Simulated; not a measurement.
Relaxed-ion elastic tensor of ScF3 (ReO3 type, Pm-3m) in GPa (Voigt order), PBEsol (plane waves, PAW); density 2.61 g/cm³, 16.25 Å³ per atom.

```json
[
 {"": "1", "1": "253", "2": "18.4", "3": "18.4", "4": "0.0", "5": "0.0", "6": "0.0"},
 {"": "2", "1": "18.4", "2": "253", "3": "18.4", "4": "0.0", "5": "0.0", "6": "0.0"},
 {"": "3", "1": "18.4", "2": "18.4", "3": "253", "4": "0.0", "5": "0.0", "6": "0.0"},
 {"": "4", "1": "0.0", "2": "0.0", "3": "0.0", "4": "18.5", "5": "0.0", "6": "0.0"},
 {"": "5", "1": "0.0", "2": "0.0", "3": "0.0", "4": "0.0", "5": "18.5", "6": "0.0"},
 {"": "6", "1": "0.0", "2": "0.0", "3": "0.0", "4": "0.0", "5": "0.0", "6": "18.5"}
]
```

Question: Is the crystal mechanically stable?

Answer: Yes: the smallest eigenvalue of C is 18.5 GPa.

Question: Work out the Voigt, Reuss and Hill averages.

Answer: K_V = 96.5, K_R = 96.5, K_H = 96.5; G_V = 58.0, G_R = 27.9, G_H = 42.9 GPa.

Question: Give Young's modulus, Poisson's ratio, Pugh's ratio and the universal anisotropy index.

Answer: E = 9KG/(3K + G) = 112 GPa; ν = 0.31; K/G = 2.25 (ductile by the Pugh limit of 1.75); A_U = 5G_V/G_R + K_V/K_R − 6 = 5.41.

Question: Estimate the sound speeds and the Debye temperature.

Answer: v_l = √((K + 4G/3)/ρ) = 7680 m/s, v_t = √(G/ρ) = 4060 m/s, mean 4540 m/s; Θ = (h/k)(3n/4πV)^(1/3) v_m = 533 K.

Question: Give the Zener ratio and Young's modulus along [100], [110] and [111].

Answer: A = 2C44/(C11 − C12) = 0.16; 1/E = S11 − 2(S11 − S12 − S44/2)Γ with Γ = 0, 1/4, 1/3 gives 250, 64.9, 52.1 GPa.

The first step of the workflow began from a Materials Project structure, measured or hypothetical; the Crystallography Open Database files this formula in space group No. 221, but the cells were not matched. Whether it is the stable phase at ambient conditions was not checked. The PBEsol relaxation kept the symmetry of its start; whether a distortion lowers the energy is not shown. No spin polarisation was allowed.

Potentials: the later of the program's two PAW sets.
